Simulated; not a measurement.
Relaxed TiSi₂ (C54 type, space group Fddd):

```yaml
crystal:
  lattice:
    - [0.00000, 4.09012, 4.24970]
    - [2.38007, 0.00000, 4.24970]
    - [2.38007, 4.09012, 0.00000]
  atoms:
    - { symbol: Si, position: [0.66373, 0.33627, 0.66373] }
    - { symbol: Si, position: [0.33627, 0.66373, 0.33627] }
    - { symbol: Si, position: [0.58627, 0.91373, 0.58627] }
    - { symbol: Si, position: [0.91373, 0.58627, 0.91373] }
    - { symbol: Ti, position: [0.00000, 0.00000, 0.00000] }
    - { symbol: Ti, position: [0.25000, 0.25000, 0.25000] }
```

In each cell atom 6 (Ti, nearest neighbour Si at 2.536 Å; its periodic images, 4.7 Å or more away, move with it) moves by s·(1.000, 0.000, 0.000) (along Cartesian x), the rest being held.

Calculation: PBEsol (plane waves to 420 eV, PAW, scalar-relativistic). k mesh 10×10×10 (Γ-centred), Fermi-Dirac smearing 0.05 eV. Energies are smeared free energies. With partly filled bands, energies and forces of such displacements shift with the k mesh and the smearing. The PAW data are the program's earlier set. TiSi2 is run without spin polarisation. TiSi2 was relaxed with its symmetry unable to fall. ΔE is measured from the undisplaced structure.

Question: Give the computed ΔE (meV/cell) at s (Å) = -0.200, -0.150, 0.050, 0.100, 0.150.

Answer: 
```
s (Å)   ΔE (meV/cell)
------  -------------
-0.200            270
-0.150            152
0.050              17
0.100              67
0.150             152
```

(A displaced cell: forces are minus the slopes of the energy, force constants its curvatures, and phonons follow from these.)
